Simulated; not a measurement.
Si in space group P6_3/mmc (No. 194; Si on 4f, Si on 4e), the unnamed program at the PBEsol level (PAW). The conduction-band minimum lies on the Γ–M line, 92 % of the way from Γ, with 6 equivalent valleys. Second derivatives d²E/dk² of the lowest band at one valley (eV·Å²), along Cartesian directions:

| direction | d²E/dk² |
|---|---|
| [100] | 65.66 |
| [010] | 5.722 |
| [001] | 4.853 |
| [110] | 35.75 |
| [101] | 35.29 |
| [011] | 5.247 |

Task: Find the principal effective masses, the density-of-states mass and the conductivity mass.

Result: Off-diagonal terms follow from H_xy = H[110] − (H_xx + H_yy)/2, and m*/mₑ = 7.620 eV·Å² over each eigenvalue: 0.12, 1.3, 1.6. One valley's DOS mass (m₁m₂m₃)^(1/3) = 0.62, conductivity mass 3/(Σ 1/mᵢ) = 0.30 mₑ.

Task: What effective density of states Nc follows at 300 K for parabolic valleys?

Result: Nc = 2.509e19 × 6 × (0.62)^(3/2) ≈ 7.4e19 cm⁻³.

Task: With the computed static dielectric constant 13.6 (mean of the diagonal), estimate a hydrogenic donor's binding energy and radius.

Result: E = 13.606 eV × 0.30/13.6² ≈ 22 meV; a = 0.529 Å × ε/m* ≈ 24 Å. Semilocal masses tend to be too small where the gap is.

The start of the workflow was typed in or built on a structure type; the Crystallography Open Database copy checked does not list it. It is not the phase usual at ambient conditions (space group No. 227). The cell was relaxed with PBEsol under the symmetry of its start; its stability against distortions is not shown here.

Potentials: the later of the program's two PAW sets.
